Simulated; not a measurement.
## MgTe: computed property card

MgTe:
```xyz
12
Lattice="4.5736 0.0000 0.0000 -2.2868 3.9608 0.0000 0.0000 0.0000 22.3881" Properties=species:S:1:pos:R:3 pbc="T T T"
Mg     0.0000     0.0000    22.3807
Mg     0.0000     0.0000    11.1866
Mg     2.2868     1.3203    18.6554
Mg     0.0000     2.6405     7.4614
Mg     2.2868     1.3203     3.7295
Mg     0.0000     2.6405    14.9236
Te     0.0000     0.0000    19.5795
Te     0.0000     0.0000     8.3855
Te     2.2868     1.3203    15.8539
Te     0.0000     2.6405     4.6599
Te     2.2868     1.3203     0.9286
Te     0.0000     2.6405    12.1226
```

Space group P6_3mc (No. 186); conventional cell a = b = 4.574 Å, c = 22.388 Å, α = β = 90.00°, γ = 120.00°.

Method: DFT-r²SCAN with PAW potentials. The cell and atoms are relaxed at this level. Other levels are named where they apply.

Cell and energy:

```yaml
volume_per_atom: 33.80 Å³
density: 3.73 g/cm³
Formation energy from the elements (no fitted shifts): -1.06 eV/atom
```

Electronic structure:

```yaml
band_gap: 3.12 eV (direct)
valence_band_maximum: at Γ
conduction_band_minimum: at Γ
electron_effective_mass: 0.19 mₑ (isotropic)
Electron effective mass with spin–orbit coupling: 0.19 mₑ (isotropic)
Hole effective mass with spin–orbit coupling, band 1 of 2 at the edge: 2.0 along z (mₑ)
Hole effective mass with spin–orbit coupling, band 2 of 2 at the edge: 0.25 along x, 0.23 along z (mₑ)
HSE06 gap on the r²SCAN cell: 3.28 eV
Gap with spin–orbit coupling: 2.87 eV
```

Mechanics:

```yaml
Bulk modulus (Birch–Murnaghan fit): 37.4 GPa
Pressure derivative B′: 4.1
Elastic constants (relaxed ions, GPa): C11 = 56.9, C12 = 30.5, C13 = 24.8, C33 = 62.7, C44 = 11.7
mechanical_stability: stable (all eigenvalues of C positive)
hill_bulk_and_shear_moduli: 37.4 and 13.5 GPa
Young's modulus: 36.2 GPa
Poisson's ratio: 0.34
debye_temperature_from_the_elastic_constants: 197 K
Piezoelectric stress constants (proper, relaxed ions, C/m²): e15 = e24 = 0.08, e31 = e32 = 0.09, e33 = -0.17
```

Phonons:

```yaml
Highest zone-centre frequency (without LO–TO term): 284 cm⁻¹
zone_centre_stability: no imaginary mode at Γ
```

Charges:

```yaml
bader_charges: Mg +1.61, Te -1.61 e
```

A made-up cell: these elements were put on the sites of a structure type; the Crystallography Open Database files this formula in space group No. 186, but the cells were not matched. Its standing as an ambient phase is unchecked. The r²SCAN relaxation kept the symmetry of its start. Signs of piezoelectric constants follow the polarity of the cell as given. The references are the lowest solids computed at this level, not always the standard phases. Spin–orbit coupling is left out wherever it is not named.

Potentials: the later of the program's two PAW sets.
